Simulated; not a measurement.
An unnamed-code run. Input:

Unnamed-code input:
```yaml
crystal:
  lattice:
    - [2.6999390135, 0.0, 0.0]
    - [-1.3499695068, 2.3382157744, 0.0]
    - [0.0, 0.0, 4.2604490571]
  atoms:
    - { symbol: Ru, position: [0.3333333333, 0.6666666667, 0.75] }
    - { symbol: Ru, position: [0.6666666667, 0.3333333333, 0.25] }
kpoints:
  mp_grid: { grid: [17, 17, 10] }
basis: { xc_grid: 2 }
hamiltonian:
  xc: pbe
  dispersion: d3bj
  pseudopotentials: { paw: { folder: ./paw }, kind: paw }
scf:
  occupations: { method: gaussian, width: 0.1 }
relax:
  f_tol: 0.01
  max_steps: 60
  cell: { stress_tol: 0.015 }
output: { eigenvalues: true }
```

Output (shortened):

```
Relaxation: its limit of steps is 60 (relax.max_steps)
Pseudopotentials: kind: paw
Pseudopotential: Ru, paw, valence charge 16
Functional definition: PBE
Crystal: 2 atoms, lattice volume = 26.896 Å³
Basis set: ecut = 420 eV, 537 PW (Γ), exchange–correlation on 40×40×60 points (8 copies of the dense FFT grid, shifted against one another)
Bands: 20, of which v1, the nominal top of the filled ones, is band 16 counted from 1 (15 counted from 0)
Symmetry: 24 space group operations
Space group: P63/mmc (ITA 194), of the structure as read, at distance tolerance 3.0e-5 Å
k-points: 198 of 2890
Initial density: superposition of atomic densities (chi_scale 0.1, normalization cell)
Initial wavefunctions: pseudopotential atomic-orbital guess
Eigensolver: davidson
Functional: x = pbe(κ = 0.804, μ = 0.2195149727645171), c = pbe(β = 0.06672455060314922)
all-band conjugate gradients solve this SCF's bands
SCF 1 converged in 6 iterations: F = -11758.711915 eV  dr2 = 2.42e-9
relax step   1: F+E_penalty+E_count = -11758.71191521 eV  Δ(F+E_penalty+E_count) = +0.000e0 eV  max|allowed force component| = 9.252e-18 eV/Å  Δτ_max = 0.0000 Å  P = -0.039 GPa  Ω = 26.896 Å³  (6 SCF iters, dr2 threshold 1.00e-7 eV, accepted)
density extrapolation: transplant  |δρ|_rms = 6.552e-2 e/Å³  SAD shift = 3.386e-3 e/Å³
Crystal: 2 atoms, lattice volume = 26.883 Å³
Initial density: handed on by an earlier stage of this run
Initial wavefunctions: those handed on with the density
SCF 2 converged in 6 iterations: F = -11758.711975 eV  dr2 = 1.24e-13
relax step   2: F+E_penalty+E_count = -11758.71197458 eV  Δ(F+E_penalty+E_count) = -5.938e-5 eV  max|allowed force component| = 1.850e-17 eV/Å  Δτ_max = 0.0000 Å  P = +0.085 GPa  Ω = 26.883 Å³  energy of the carried Pulay correction = +2.395e-5 eV  (6 SCF …
density extrapolation: transplant  |δρ|_rms = 6.554e-2 e/Å³  SAD shift = 1.376e-3 e/Å³
Crystal: 2 atoms, lattice volume = 26.892 Å³
SCF 3 converged in 6 iterations: F = -11758.711987 eV  dr2 = 1.23e-14
relax step   3: F+E_penalty+E_count = -11758.71198741 eV  Δ(F+E_penalty+E_count) = -1.283e-5 eV  max|allowed force component| = 2.776e-17 eV/Å  Δτ_max = 0.0000 Å  P = -0.005 GPa  Ω = 26.892 Å³  energy of the carried Pulay correction = +9.479e-6 eV  (6 SCF …
Crystal: 2 atoms, lattice volume = 26.892 Å³
Initial wavefunctions: pseudopotential atomic-orbital guess (no wavefunctions were taken with the density)
SCF 4 converged in 8 iterations: F = -11758.711985 eV  dr2 = 7.39e-18
relax step   4: F+E_penalty+E_count = -11758.71198497 eV  Δ(F+E_penalty+E_count) = +2.445e-6 eV  max|allowed force component| = 2.082e-17 eV/Å  Δτ_max = 0.0000 Å  P = -0.006 GPa  Ω = 26.892 Å³  stress off target by 7.33e-3 GPa  SCF on the basis re-selected at …
SCF converged after 8 iterations
Stability not checked: this state was not tested for a lower state beside it, because too few of the mixer's solves of this state at the end of the SCF gave a …
Free energy (F): -11758.711985 eV
Harris-Foulkes:  -11758.711985 eV  (|F-HF|=1.82e-12)
Internal energy: -11758.700548 eV  (E = F + TS)
E sigma→0 (E₀):  -11758.706267 eV
Entropy (-TS):   -0.011436 eV (-5.718 meV/atom)
Fermi energy:    23.620838 eV
--- Per-component energies (eV) ---
  E_band       = -104.584818
  E_kinetic    = 921.634796
  E_local      = -2519.195886  (includes V_loc(G=0)·N_el)
  E_nonlocal   = 824.866642
  E_hartree    = 835.479020
  E_xc         = -340.628493
  E_vxc        = -430.821011  (∫ρ·V_xc dr)
  E_paw        = -7002.999112  (= ΣΔE_a)
  E_vpaw       = -572.028642  (= ΣTr[D̂ρ^β])
  E_aug_tail   = 0.001243  (compensation charges beyond the density's cutoff)
  E_ewald      = -4476.597575
  E_disp       = -1.261184  (pairwise vdW)
  E_smearing   = -0.011436  (= −TS)
  E_closure    =  0.000000  (closes the sum)
  Σ components = -11758.711985   (vs F -11758.711985, Δ=0.00e0)
--- Forces (eV/Å), atoms counted from 1 ---
  atom   1  Ru     0.00000000     0.00000000     0.00000000
  atom   2  Ru     0.00000000     0.00000000     0.00000000
  max |Σ_I F_I| component: 2.31e-17 eV/Å
--- Stress (GPa, compression-positive) ---
       -0.007325       0.000000       0.000000
        0.000000      -0.007325       0.000000
        0.000000       0.000000      -0.003448
  P = ⅓ Tr σ = -0.0060 GPa (-0.060 kbar)
  The stress holds the Pulay correction. Without it, at fixed plane waves, as pw.x and ABINIT print it: P = -0.2516 GPa
  The stress includes an estimate of the error left by incomplete SCF convergence (largest component  0.0000 GPa; it does not cover the PAW one-centre terms).
--- Band table (eV; the first three rows and the last of 198) ---
  k-point 0: bands = ["-49.5621", "-49.3472", "-20.0619", "-19.1014", "-19.1014", "-18.9247", "-18.9247", "-18.8750", "15.5573", "17.3173", "20.9577", "20.9577", "21.1543", "21.6534", "21.6534", "22.1792", "22.1792", "24.8015", "24.8015", "24.9179"]
  k-point 1: bands = ["-49.5569", "-49.3526", "-20.0342", "-19.0971", "-19.0971", "-18.9291", "-18.9291", "-18.9055", "15.6710", "17.3560", "20.8870", "20.8870", "21.0971", "21.5851", "21.5851", "22.3398", "22.3398", "24.5367", "24.8091", "24.8091"]
  k-point 2: bands = ["-49.5419", "-49.3681", "-19.9533", "-19.0847", "-19.0847", "-18.9936", "-18.9418", "-18.9418", "15.9988", "17.4602", "20.7630", "20.7630", "20.9448", "21.4072", "21.4072", "22.7248", "22.7248", "23.6091", "24.8014", "24.8014"]
  k-point 197: bands = ["-49.3317", "-49.3317", "-19.8225", "-19.8225", "-19.5321", "-19.5321", "-19.0814", "-19.0814", "18.7502", "18.7502", "19.4995", "19.4995", "20.8408", "20.8408", "22.4271", "22.4271", "24.8699", "24.8699", "31.7884", "31.7884"]
  band table: 20 of 20 bands, residual norms ≤ 1.0e-3 eV
--- Relaxed structure (3 steps of the walk, 3 accepted, 1 SCFs on fresh bases) ---
  F+E_penalty+E_count = -11758.71198497 eV   max|allowed force component| = 2.082e-17 eV/Å   (the final SCF, on the basis selected at the relaxed cell)
to start a new deck from the relaxed geometry:
  cell:  # Å, volume = 26.8919 Å³
    - [2.6983944443674757, 2.885098870902484e-11, 0.0]
    - [-1.3491972222087236, 2.3368781382386037, 0.0]
    - [0.0, 0.0, 4.264609674459892]
  atoms:
    - { symbol: Ru, position: [0.3333333333333333, 0.6666666666666665, 0.7499999999999999] }
    - { symbol: Ru, position: [0.6666666666666667, 0.3333333333333333, 0.25] }
```

Cost: around 22 core-seconds (rough) on shared cores.

Space group P6_3/mmc (hcp (Mg type)). The cell was relaxed with PBE+D3(BJ) under the symmetry of its start. No spin polarisation was allowed. The pairwise dispersion correction was not fitted to metals. Spin–orbit coupling is left out wherever it is not named.

Potentials: the earlier of the program's two PAW sets.

The unnamed code is a plane-wave DFT program.
